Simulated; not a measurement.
# zincblende-structured RaS

The computed numbers are results of PBE, scalar-relativistic (no spin polarisation) in a plane-wave PAW code at 600 eV, 8×8×8 k-mesh, Gaussian smearing of 0.05 eV. The datasets are the program's generated set soft_2.

```
Ra S
1.0
     0.00000    3.62094    3.62094
     3.62094    0.00000    3.62094
     3.62094    3.62094    0.00000
Ra S
1 1
Cartesian
  0.0000 0.0000 0.0000
  1.8105 1.8105 1.8105
```

This is a trial structure: the heavier alkaline earths' oxides and chalcogenides take the rock-salt structure.

Cell and atoms are those of this level's equilibrium.

Elastic constants come from the stress of slightly strained cells with relaxed atoms, in GPa, Voigt order xx, yy, zz, yz, xz, xy in the Cartesian frame of the vectors above.

```
27.63 24.14 24.14  0.00  0.00  0.00
24.14 27.63 24.14  0.00  0.00  0.00
24.14 24.14 27.63  0.00  0.00  0.00
 0.00  0.00  0.00  6.74  0.00  0.00
 0.00  0.00  0.00  0.00  6.74  0.00
 0.00  0.00  0.00  0.00  0.00  6.74
```

Work out the Voigt, Reuss and Hill moduli.

Voigt: K = (C11 + C22 + C33 + 2(C12 + C13 + C23))/9 = 25 GPa, G = (C11 + C22 + C33 − C12 − C13 − C23 + 3(C44 + C55 + C66))/15 = 4.7 GPa. Reuss, from the compliances S = C⁻¹: K = 25 GPa, G = 3.1 GPa. Hill means: K = 25 GPa, G = 3.9 GPa.

And Young's modulus, Poisson's ratio, Pugh's ratio and the anisotropy?

E = 9KG/(3K + G) = 11.2 GPa, ν = (3K − 2G)/(6K + 2G) = 0.43, K/G = 6.42 (over the 1.75 that Pugh's rule, made for metals, takes as the line between brittle and ductile), universal anisotropy index 5G_V/G_R + K_V/K_R − 6 = 2.5. The eigenvalues of C are 3.5, 3.5, 6.7, 6.7, 6.7, 76 GPa, all positive.

What sound velocities and Debye temperature follow for a polycrystal?

With a density of 4.513 g/cm³ (mean mass 129.0 u, 47.47 Å³/atom), K = 25.30 and G = 3.94 GPa from the unrounded constants, v_l = √((K + 4G/3)/ρ) = 2600 m/s and v_t = √(G/ρ) = 930 m/s. The mean [(1/v_l³ + 2/v_t³)/3]^(−1/3) is 1060 m/s, and θ_D = (ħ/k_B)(6π²/V)^(1/3) v_m ≈ 87 K, with V the volume an atom. This is the low-temperature, elastic estimate.

For a cubic crystal three numbers say it all: C11 = 27.6, C12 = 24.1, C44 = 6.7 GPa. K = (C11 + 2C12)/3 = 25.3 GPa. The two shear moduli are C44 and C′ = (C11 − C12)/2 = 1.7 GPa, so Zener's ratio C44/C′ is 3.87: the crystal is stiffest along ⟨111⟩ and softest along ⟨100⟩. The Cauchy pressure C12 − C44 is 17 GPa; pair forces would make it zero if every atom sat on a centre of inversion, which isn't so here, so internal relaxation also enters.

The equation of state, an independent route, gives B0 = 25 GPa, against 25 GPa here.

These numbers lack spin–orbit coupling.

Wall time of the runs with 2 atoms in the input, where recorded: PBE single point (8 runs), 2.4 to 14 s each; PBE elastic-constant run, 55 s. They ran on 2 threads (processor not recorded). This isn't a like-for-like benchmark. The program was a development build.
